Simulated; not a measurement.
The relaxed structure here is a generated cell of MgB2: the first start was made by placing the elements on the sites of a structure type, and the end was not matched to a known phase here, so it may be hypothetical. Known forms of MgB2 include space group No. 191.

One stationary structure of MgB2. The numbers are results of PBEsol (plane waves to 420 eV, PAW, scalar-relativistic), not measurements.

```cif
data_B4Mg2
_chemical_formula_sum 'Mg2 B4'
_space_group_name_H-M_alt 'P 1'
_space_group_IT_number 1
_cell_length_a 4.30007
_cell_length_b 4.30007
_cell_length_c 4.67269
_cell_angle_alpha 90.000
_cell_angle_beta 90.000
_cell_angle_gamma 90.000
loop_
_space_group_symop_operation_xyz
  'x, y, z'
loop_
_atom_site_label
_atom_site_type_symbol
_atom_site_fract_x
_atom_site_fract_y
_atom_site_fract_z
_atom_site_occupancy
Mg1 Mg 0.00000 0.00000 0.00000 1
Mg2 Mg 0.50000 0.50000 0.50000 1
B1 B 0.37057 0.37057 0.00000 1
B2 B 0.87057 0.12943 0.50000 1
B3 B 0.12943 0.87057 0.50000 1
B4 B 0.62943 0.62943 0.00000 1
```

Problem. Determine the symmetry and give the standard cell with its independent sites.

Solution. Space group P4₂/mnm (No. 136); a = b = 4.300 Å, c = 4.673 Å, α = β = γ = 90.00°

| atom | site | symmetry | x | y | z |
|---|---|---|---|---|---|
| Mg | 2a | m.mm | 0.0000 | 0.0000 | 0.0000 |
| B | 4f | m.2m | 0.3706 | 0.3706 | 0.0000 |

Problem. Give the shortest distances between elements (the closest pairs, up to four, under 3.6 Å).

Solution. B–B 1.57 Å; B–Mg 2.25 Å.

The volume per atom is 14.40 Å³ and the density is 1.77 g/cm³. The band gap is zero (metallic) and the density of states at the Fermi level is about 0.63 states/eV/atom (0.05 eV Fermi–Dirac broadening, 11×11×10 k-mesh).

No spin polarisation in the result.

The run could not lose the symmetry of its start: the end is stationary, and may be a saddle point rather than a minimum.
